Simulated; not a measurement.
Here is the system:

ZnS:
```cif
data_S4Zn4
_chemical_formula_sum 'Zn4 S4'
_space_group_name_H-M_alt 'F-43m'
_space_group_IT_number 216
_space_group_name_Hall 'F -4 2 3'
_cell_length_a 5.42474
_cell_length_b 5.42474
_cell_length_c 5.42474
_cell_angle_alpha 90.000
_cell_angle_beta 90.000
_cell_angle_gamma 90.000
loop_
_atom_site_label
_atom_site_type_symbol
_atom_site_symmetry_multiplicity
_atom_site_Wyckoff_symbol
_atom_site_fract_x
_atom_site_fract_y
_atom_site_fract_z
_atom_site_occupancy
Zn1 Zn 4 a 0.00000 0.00000 0.00000 1
S1 S 4 c 0.25000 0.25000 0.25000 1
```
(The calculation used a cell of 2 atoms; values per cell refer to that cell.)

This is the HSE06-relaxed structure.

Problem. All from HSE06 in a plane-wave PAW code, unless another level is named. Give the band gap.

Solution. 3.28 eV (direct).

Problem. Next, the valence-band maximum?

Solution. at Γ.

The HSE06 relaxation kept the symmetry of its start. The hybrid was solved on a coarse mesh, the path and, where they were found, the r²SCAN edge points; its band edges are the extreme levels among these.

Potentials: the earlier of the program's two PAW sets. The files were generated under PBE; for other functionals the program regenerates the frozen cores, and for LDA and PBEsol the local potential too.
